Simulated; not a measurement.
### Question
CuI (wurtzite, P6_3mc) is relaxed with r²SCAN in a plane-wave PAW code. What lattice parameters of the conventional cell result?

### Answer
a = 4.245 Å, c = 7.003 Å.

### Question
Give the free coordinates with the occupied sites.

### Answer
In one choice of origin and axes:

```csv
atom,site,symmetry,x,y,z
Cu,2b,3m.,0.3333,0.6667,0.3733
I,2b,3m.,0.3333,0.6667,0.0017
```

### Question
Is it a metal or does it have a gap at this level?

### Answer
A gap of 1.72 eV, direct.

The first step of the workflow began from a Materials Project structure, measured or hypothetical; the Crystallography Open Database files this formula in space group No. 186, but the cells were not matched. It is not the phase usual at ambient conditions (space group No. 216). The r²SCAN relaxation kept the symmetry of its start; its stability against distortions is not shown here. No spin polarisation was allowed. Scalar-relativistic: spin–orbit coupling is off unless named, which matters more the heavier the elements.

Potentials: the later of the program's two PAW sets.
